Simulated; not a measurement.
**How far is this Al3Cu from the hull?**

Theory: DFT PBE, scalar-relativistic, plane waves, PAW. Settings: cutoff 420 eV, Γ-centred meshes spaced at most about 0.3 Å⁻¹, and about 0.25 Å⁻¹ or finer for metals (2π included), Gaussian smearing. No spin polarisation.

The zero of energy is the elements' standard structures at the same level; no fitted shifts are applied.

All energies are static (0 K, no zero-point motion).

The competitors are the elements and 6 reference phases of this chemical system (from databases or known types: Al2Cu, Al3Cu, Al3Cu2, Al4Cu9, AlCu, AlCu3), relaxed at the same level; other known phases may be missing.

The candidate was reached from: Al and Cu ordered on bcc sites.

```yaml
crystal:
  lattice:
    - [4.41353, 2.54815, 0.91506]
    - [-4.41353, 2.54815, 0.91506]
    - [0.00000, -5.09631, 0.91506]
  atoms:
    - { symbol: Al, position: [0.00000, 0.50000, 0.50000] }
    - { symbol: Al, position: [0.50000, 0.50000, 0.00000] }
    - { symbol: Al, position: [0.50000, 0.00000, 0.50000] }
    - { symbol: Cu, position: [0.00000, 0.00000, 0.00000] }
```

Q: Where does it stand against these competitors?

A: Not stable. Its formation energy is 0.089 eV/atom. The lowest competing mixture at this composition is this:

```
phase      space group             source  share of atoms  ΔE_f (eV/atom)
   Al                -            element          0.2500           0.000
Al2Cu  Fm-3m (No. 225)  Materials Project          0.7500          -0.185
```

The mixture lies at -0.139 eV/atom, and the candidate lies 0.23 eV/atom above it. The candidate matches no cell in the subsets of the Crystallography Open Database and the Materials Project at hand. A phase this far over the hull is unlikely to be made.
